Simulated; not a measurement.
GaN (rock salt, Fm-3m), the unnamed program at the PBEsol level (PAW). The conduction-band minimum lies at X, with 3 equivalent valleys. Second derivatives d²E/dk² of the lowest band at one valley (eV·Å²), along Cartesian directions:

```csv
direction,d²E/dk²
[100],16.27
[010],42.45
[001],42.45
[110],29.36
[101],29.36
[011],42.42
```

### Question
Find the principal effective masses, the density-of-states mass and the conductivity mass.

### Answer
Off-diagonal terms follow from H_xy = H[110] − (H_xx + H_yy)/2, and m*/mₑ = 7.620 eV·Å² over each eigenvalue: 0.18, 0.18, 0.47. One valley's DOS mass (m₁m₂m₃)^(1/3) = 0.25, conductivity mass 3/(Σ 1/mᵢ) = 0.23 mₑ.

### Question
What effective density of states Nc follows at 300 K for parabolic valleys?

### Answer
Nc = 2.509e19 × 3 × (0.25)^(3/2) ≈ 9.4e18 cm⁻³.

### Question
With the computed static dielectric constant 55.4 (mean of the diagonal), estimate a hydrogenic donor's binding energy and radius.

### Answer
E = 13.606 eV × 0.23/55.4² ≈ 1.0 meV; a = 0.529 Å × ε/m* ≈ 130 Å. Semilocal masses tend to be too small where the gap is.

### Question
With ε∞ = 8.22 and ω_LO = 641 cm⁻¹, what Fröhlich coupling constant follows?

### Answer
α = (1/ε∞ − 1/ε0) √(m* × 13.606 eV/ħω_LO) = 0.65.

This is a known high-pressure phase of the composition, computed here at zero pressure and temperature. Symmetry was held in the PBEsol relaxation; phonons on a q-mesh show no instability. Scalar-relativistic: spin–orbit coupling is off unless named, which matters more the heavier the elements.

Potentials: the later of the program's two PAW sets.
